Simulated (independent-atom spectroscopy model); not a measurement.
Neutron scattering length density of TbMn₆Sn₆

Material: TbMn₆Sn₆, density 8.344 g/cm³ (from a cell in the Crystallography Open Database). Computed from tabulated neutron scattering lengths and cross sections; absorption goes as the wavelength, and magnetic scattering is left out.

Wavelength 1.798 Å.

| Quantity | Value |
| --- | --- |
| Scattering length density | 0.929 × 10⁻⁶ Å⁻² |
| Critical q | 0.00683 Å⁻¹ |
| Absorption coefficient | 0.448 cm⁻¹ |
| Incoherent coefficient | 0.0106 cm⁻¹ |
| N × coherent cross section (no crystal structure) | 0.195 cm⁻¹ |
| 1/e length, absorption and incoherent | 21.8 mm |
| X-ray scattering length density at Cu Kα (rₑNΣf₁, Henke) | 59.3 × 10⁻⁶ Å⁻² |
